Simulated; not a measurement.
In plane-wave PAW LDA, Ga in the orthorhombic phase (Cmcm; Ga on 8g) relaxes to a = 7.538 Å, b = 4.512 Å, c = 4.504 Å.

Electronic character: metallic (no gap).

An equation-of-state fit gives a bulk modulus of 56.7 GPa. The highest mode at Γ lies at 249 cm⁻¹.

The workflow started from a Materials Project entry (that database holds measured and hypothetical structures alike); the Crystallography Open Database files this formula in space group No. 63, but the cells were not matched. It is not the phase usual at ambient conditions (space group No. 64). Symmetry was held in the LDA relaxation; of distortions, only those at the zone centre were tested. As this level gives no gap, phonon frequencies hold no LO–TO term and depend on the k-mesh and smearing (Fermi–Dirac, 0.1 eV here). Axis ratios of metals converge slowly with the k-mesh, so a and c are less sure than the volume. Spin–orbit coupling is left out wherever it is not named.

Potentials: the earlier of the program's two PAW sets. The files were generated under PBE; for other functionals the program regenerates the frozen cores, and for LDA and PBEsol the local potential too.
